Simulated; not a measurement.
A starting guess for BeAg:

```yaml
crystal:
  lattice:
    - [3.00568, 0.00000, 0.00000]
    - [0.00000, 3.00568, 0.00000]
    - [0.00000, 0.00000, 3.00568]
  atoms:
    - { symbol: Be, position: [0.00000, 0.00000, 0.00000] }
    - { symbol: Ag, position: [0.50000, 0.50000, 0.50000] }
```

**Question.** What pressure does r²SCAN (plane waves, PAW) find here?

**Answer.** -8.1 GPa.

**Question.** Cell and atoms are relaxed under the start's symmetry. What changes?

**Answer.** The volume shrinks by 7.2 % and the energy changes by -27 meV/atom; space group Pm-3m. Structure at the end of this first relaxation, on an 11×11×11 k-mesh:
```yaml
crystal:
  lattice:
    - [2.93125, 0.00000, 0.00000]
    - [0.00000, 2.93125, 0.00000]
    - [0.00000, 0.00000, 2.93125]
  atoms:
    - { symbol: Be, position: [0.00000, 0.00000, 0.00000] }
    - { symbol: Ag, position: [0.50000, 0.50000, 0.50000] }
```

The start of the workflow was typed in or built on a structure type; neither database checked (COD, Materials Project) lists it. Its standing as an ambient phase is unchecked. The r²SCAN relaxation kept the symmetry of its start; whether a distortion lowers the energy is not shown. No spin polarisation was allowed.

Potentials: the later of the program's two PAW sets.
